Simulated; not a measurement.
Zr3N4 (I-43d), relaxed with LDA (plane waves, PAW): a = b = c = 6.657 Å, α = β = γ = 90.00°.

```
Item                                  Value
------------------------------------  -----
gap (eV)                               0.79
ΔH_f (eV/atom)                        -1.87
K_Hill (GPa)                            267
G_Hill (GPa)                            153
ε∞                                     13.2
ε0                                     36.2
highest Γ mode, no LO–TO term (cm⁻¹)    663
Θ_D (K)                                 686
```

Problem. The same phase is relaxed and computed with PBEsol in the same code. What are the cell and these values now?

Solution. a = b = c = 6.7026 Å, α = β = γ = 90.00°.

gap (eV): 0.75
ΔH_f (eV/atom): -1.67
K_Hill (GPa): 245
G_Hill (GPa): 142
ε∞: 13.2
ε0: 38.4
highest Γ mode, no LO–TO term (cm⁻¹): 651
Θ_D (K): 662

All cells were relaxed under the symmetry of their starts (and spin orders); stability against distortions was not tested throughout. Rows with no word on spin ran without spin polarisation. Spin–orbit coupling is left out wherever it is not named.

Potentials: the later of the program's two PAW sets.

The program is a plane-wave DFT code.

Formation energies count from the lowest solids of the elements computed at the same level, not from gases.
